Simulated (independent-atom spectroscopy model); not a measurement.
**Microprobe k-ratios of K₂WO₄**

Material: K₂WO₄, density 4.213 g/cm³ (from a cell in the Crystallography Open Database). k-ratios are calculated against notional pure-element standards by Monte Carlo with 8000 tracks; absorption is included, secondary fluorescence is not, and H to Be give no line. Absorption of lines under 1 keV comes from tables that are poor there, so their k-ratios are uncertain by tens of per cent; lines near an edge of the matrix are ill-defined too.

Beam 10 keV at normal incidence, take-off angle 40°.

```tsv
line	mass share (%)	k-ratio	k / mass fraction	escaping fraction	mean depth (nm)
K Kα	24.0	0.251	1.05	0.90	180
W Mα	56.4	0.460	0.82	0.87	210
O Kα	19.6	0.104	0.53	0.33	230
```

Run: 0.45 s of CPU time on 1 thread of Intel(R) Xeon(R) Processor @ 2.60GHz (shared host), peak memory 0.87 GiB. The time includes the standards where they had not yet been cached.
